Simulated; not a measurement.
How the vibrations of Ti change with volume

Computed with an electronic-structure code, DFT LDA, scalar-relativistic, plane waves, PAW. Plane waves to 420 eV; Γ-centred k mesh 18×18×10; Fermi-Dirac smearing of 0.15 eV. No spin polarisation. Phonons by linear response, acoustic sum rule imposed.

The cell, relaxed at this level:
```
Ti
1.0
     2.86473    0.00000    0.00000
    -1.43237    2.48093    0.00000
     0.00000    0.00000    4.54599
Ti
2
Direct
  0.33333 0.66667 0.25000
  0.66667 0.33333 0.75000
```

In a metal, frequencies depend on the k mesh and the smearing, soft modes most.

Cells at 0.98 and 1.02 times the equilibrium volume were relaxed in shape and atoms as far as symmetry leaves them free; γ = −d ln ν / d ln V, modes matched by rank.

**Question.** Give the optical frequencies at Γ (cm⁻¹) at the three volumes and the mode Grüneisen parameters.

**Answer.**
```tsv
0.98 V	V	1.02 V	γ	degeneracy
94	96	99	-1.33	2
230	218	206	2.74	1
```

**Question.** What pressures hold the two strained cells, and what bulk modulus follows?

**Answer.** 2.61 GPa at 0.98 V and -2.38 GPa at 1.02 V, so B = −dP/d ln V ≈ 125 GPa.

Wall-clock times, where recorded: LDA fixed-volume relaxation (2 runs, 2 atoms), 29 to 33 s each; LDA cell relaxation (2 atoms), 43 s; LDA phonon run (3 runs), 75 to 85 s each. They ran on one thread of Intel Xeon Platinum 8259CL (Skylake/Cascade Lake). This isn't a like-for-like benchmark. The hosts were shared with other jobs. The program was a development build.
